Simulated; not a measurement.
Relaxed-ion elastic tensor of BeCdS₂ in space group P3m1 (No. 156; Cd on 1b, S on 1b, Be on 1c, S on 1c) in GPa (Voigt order), PBEsol (plane waves, PAW); density 4.05 g/cm³, 19.02 Å³ per atom.

|  | 1 | 2 | 3 | 4 | 5 | 6 |
|---|---|---|---|---|---|---|
| 1 | 96.7 | 46.8 | 47.2 | 2.3 | 0.0 | 0.0 |
| 2 | 46.8 | 96.7 | 47.2 | -2.3 | 0.0 | 0.0 |
| 3 | 47.2 | 47.2 | 176 | 0.0 | 0.0 | 0.0 |
| 4 | 2.3 | -2.3 | 0.0 | 25.3 | 0.0 | 0.0 |
| 5 | 0.0 | 0.0 | 0.0 | 0.0 | 25.3 | 2.3 |
| 6 | 0.0 | 0.0 | 0.0 | 0.0 | 2.3 | 25.0 |

Question: Is the crystal mechanically stable?

Answer: Yes: the smallest eigenvalue of C is 22.8 GPa.

Question: Work out the Voigt, Reuss and Hill averages.

Answer: K_V = 72.4, K_R = 67.8, K_H = 70.1; G_V = 30.3, G_R = 27.5, G_H = 28.9 GPa.

Question: Give Young's modulus, Poisson's ratio, Pugh's ratio and the universal anisotropy index.

Answer: E = 9KG/(3K + G) = 76.3 GPa; ν = 0.32; K/G = 2.42 (ductile by the Pugh limit of 1.75); A_U = 5G_V/G_R + K_V/K_R − 6 = 0.57.

Question: Estimate the sound speeds and the Debye temperature.

Answer: v_l = √((K + 4G/3)/ρ) = 5180 m/s, v_t = √(G/ρ) = 2670 m/s, mean 2990 m/s; Θ = (h/k)(3n/4πV)^(1/3) v_m = 334 K.

Question: Solve the Christoffel equation for the three sound speeds along x, y, z.

Answer: Eigenvalues of C_ijkl n_j n_l equal ρv² (piezoelectric stiffening left out). In km/s, slowest first: x 2.37, 2.60, 4.89; y 2.48, 2.50, 4.89; z 2.50, 2.50, 6.59.

Question: How much does each axis shrink under pressure?

Answer: Linear compressibilities β_i = Σ_j S_ij (j = 1 to 3): x 6.2, y 6.2, z 2.4 per TPa.

The start of the workflow was typed in or built on a structure type; neither database checked (COD, Materials Project) lists it. Its standing as an ambient phase is unchecked. Symmetry was held in the PBEsol relaxation; its stability against distortions is not shown here. The volume moved by 22 % from the start of the relaxation.

Potentials: the earlier of the program's two PAW sets. The files were generated under PBE; for other functionals the program regenerates the frozen cores, and for LDA and PBEsol the local potential too.
